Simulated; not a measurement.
AgI:
```yaml
crystal:
  lattice:
    - [4.48567, 0.00000, 0.00000]
    - [-2.24284, 3.88471, 0.00000]
    - [0.00000, 0.00000, 7.33888]
  atoms:
    - { symbol: Ag, position: [0.33333, 0.66667, 0.00261] }
    - { symbol: Ag, position: [0.66667, 0.33333, 0.50261] }
    - { symbol: I, position: [0.33333, 0.66667, 0.37729] }
    - { symbol: I, position: [0.66667, 0.33333, 0.87729] }
```

x, y and z are the axes in which the lattice vectors are written.

**Question.** Give the high-frequency dielectric tensor and the Born effective charge tensors of the independent atoms from DFPT, LDA in a plane-wave PAW code.

**Answer.** 
ε∞:
```
5.78  0.00  0.00
0.00  5.78  0.00
0.00  0.00  5.88
```
Z* of atom 1 (Ag), rows: field, columns: displacement, in e:
```
1.12  0.00  0.00
0.00  1.12  0.00
0.00  0.00  1.17
```
Z* of atom 3 (I), rows: field, columns: displacement, in e:
```
-1.12   0.00   0.00
 0.00  -1.12   0.00
 0.00   0.00  -1.17
```

Space group P6_3mc (wurtzite). The LDA relaxation kept the symmetry of its start; of distortions, only those at the zone centre were tested. The run is not spin-polarised. Scalar-relativistic: spin–orbit coupling is off unless named, which matters more the heavier the elements.

Potentials: the later of the program's two PAW sets.
